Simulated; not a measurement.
BaTiO3 in space group P4mm (No. 99; Ba on 1b, Ti on 1a, O on 2c, O on 1a) at seven volumes, HSE06 (plane waves, PAW), shape and atoms relaxed at each. One row is withheld.

```
V (Å³/atom)  P (GPa)
-----------  -------
11.752         14.82
12.139          8.41
12.527          3.60
12.914          0.00
13.302         -2.44
13.689         -3.85
14.077             ?
```

Problem. Fit the shown pressures and predict the withheld one.

Solution. P = (3/2)B₀(x^(7/2) − x^(5/2))[1 + (3/4)(B′ − 4)(x − 1)] with x = (V₀/V)^(2/3). Least squares on the six rows gives V₀ = 12.923 Å³/atom, B₀ = 95.8 GPa, B′ = 11.13. At V = 14.077, x = 0.9446 and P = -4.86 GPa. The run itself gave -4.23 GPa.

The cell was relaxed with HSE06 under the symmetry of its start. The run is not spin-polarised. Spin–orbit coupling is left out wherever it is not named.

Potentials: the earlier of the program's two PAW sets.
